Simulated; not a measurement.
## CmSe in the WC-type structure

Method: PBEsol, scalar-relativistic; collinear spin; PAW, 420 eV, 10×10×8 k-mesh, Gaussian smearing of 0.05 eV. The datasets are the program's generated set soft_2.

Space group P-6m2 (No. 187). a = 3.858 Å, b = 3.858 Å, c = 3.835 Å, α = 90.00°, β = 90.00°, γ = 120.00°
| atom | site | symmetry | x | y | z |
| --- | --- | --- | --- | --- | --- |
| Cm | 1a | -6m2 | 0.0000 | 0.0000 | 0.0000 |
| Se | 1f | -6m2 | 0.6667 | 0.3333 | 0.5000 |

This is a trial structure: such lanthanide and actinide compounds mostly take the rock-salt structure.

Magnetic state: ferromagnetic, site spin moments Cm 6.89 μB.

Which orbitals carry the states at the Fermi level, and how many states are there?

Within 0.1 eV of it: Cm 6d 50 %, Cm 5f 44 % (shares among the projected shells). The Fermi level sits on a steep edge: the density of states is 1.3, 1.4 and 1.8 states/eV per cell at −0.1, 0 and +0.1 eV.

Density of states (tetrahedra, averaged over 0.4 eV; states/eV per cell of 2 atoms; energy in eV from the Fermi level; projections on Löwdin-orthogonalised atomic orbitals, summed over sites):

```csv
E,total,Cm 5f up,Cm 5f down,Se 4p,Cm 6d up,Cm 6d down
-6.45,0.1,0.0,0.0,0.0,0.0,0.0
-6.05,0.3,0.0,0.0,0.2,0.1,0.0
-5.65,1.1,0.0,0.0,0.6,0.2,0.0
-5.25,1.7,0.1,0.0,1.0,0.2,0.1
-4.85,1.9,0.1,0.0,1.2,0.1,0.3
-4.45,1.8,0.4,0.0,1.0,0.2,0.1
-4.05,3.5,1.3,0.0,1.6,0.3,0.2
-3.65,2.0,0.6,0.1,1.1,0.0,0.2
-3.25,14.2,12.2,0.1,1.4,0.1,0.2
-2.85,3.7,1.7,0.1,1.5,0.2,0.2
-2.45,1.6,0.7,0.0,0.5,0.2,0.0
-2.05,0.7,0.2,0.0,0.3,0.1,0.0
-1.65,0.0,0.0,0.0,0.0,0.0,0.0
-1.25,0.1,0.0,0.0,0.0,0.1,0.0
-0.85,0.3,0.0,0.0,0.0,0.3,0.0
-0.45,1.2,0.0,0.0,0.1,0.9,0.0
-0.05,1.5,0.0,0.5,0.1,0.5,0.3
0.35,7.8,0.0,6.8,0.0,0.2,0.5
0.75,8.8,0.0,8.3,0.1,0.0,0.3
1.15,1.3,0.0,0.7,0.1,0.1,0.3
1.55,1.7,0.0,0.3,0.1,0.4,0.6
1.95,1.2,0.0,0.1,0.1,0.5,0.3
2.35,1.2,0.0,0.0,0.1,0.8,0.1
2.75,1.6,0.0,0.0,0.1,0.9,0.2
3.15,1.9,0.0,0.1,0.2,0.7,0.5
3.55,2.1,0.0,0.1,0.2,0.6,0.8
3.95,2.3,0.0,0.1,0.3,0.7,0.8
```

Without a U the 5f levels of Cm lie too near the Fermi level, so their share of the states there, and what hangs on it, is overstated. Scalar-relativistic only: spin–orbit splittings of the heavy atoms' levels are missing. The run wasn't fully tested for a lower electronic state. Site moments are of spin, integrated over atomic spheres. Only parallel moments were tried, so the real magnetic order may be another.

Timing: a run of the calculation behind this (2 atoms in its input, 2 SCF iterations) needed 18 s of wall time on 4 threads of Intel Xeon Platinum 8488C (Sapphire Rapids). The command was `dft run input.yaml --threads 4 --pin off --max-ram 4096MiB --backend cpu --events-out ev --progress --plain --runs-dir out`. The host was shared, so the time is rough. The program was a development build.
